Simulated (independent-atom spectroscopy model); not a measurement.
**X-ray reflectivity of Hf / Si**

Simulated: specular X-ray reflectivity by Parratt recursion with Névot-Croce roughness and Henke factors; no beam divergence or background; θ is the grazing angle of incidence, not 2θ. Photon energy 6930.3 eV; layers from the top.

```csv
layer,density (g/cm³),thickness (nm),roughness of its top (nm)
Hf,11.52,2.93,0.4
Si,2.33,substrate,0.46
```

| θ (°) | log₁₀ R |
| --- | --- |
| 0.1 | -0.02 |
| 0.15 | -0.04 |
| 0.2 | -0.05 |
| 0.25 | -0.10 |
| 0.3 | -0.37 |
| 0.35 | -0.53 |
| 0.4 | -0.66 |
| 0.45 | -0.78 |
| 0.5 | -0.89 |
| 0.55 | -1.00 |
| 0.6 | -1.11 |
| 0.65 | -1.21 |
| 0.7 | -1.31 |
| 0.75 | -1.41 |
| 0.8 | -1.51 |
| 0.85 | -1.62 |
| 0.9 | -1.72 |
| 0.95 | -1.83 |
| 1 | -1.93 |
| 1.05 | -2.05 |
| 1.1 | -2.16 |
| 1.15 | -2.28 |
| 1.2 | -2.40 |
| 1.25 | -2.53 |
| 1.3 | -2.67 |
| 1.35 | -2.81 |
| 1.4 | -2.96 |
| 1.45 | -3.12 |
| 1.5 | -3.30 |
| 1.55 | -3.49 |
| 1.6 | -3.70 |
| 1.65 | -3.92 |
| 1.7 | -4.17 |
| 1.75 | -4.41 |
| 1.8 | -4.60 |
| 1.85 | -4.66 |
| 1.9 | -4.60 |
| 1.95 | -4.50 |
| 2 | -4.40 |
| 2.05 | -4.32 |

The reflectivity stays below one half from 0.3° on. Away from its ends the grid shows 1 minimum deeper than 0.02 in log₁₀ R, and log₁₀ R is -4.3 at 2.05°.
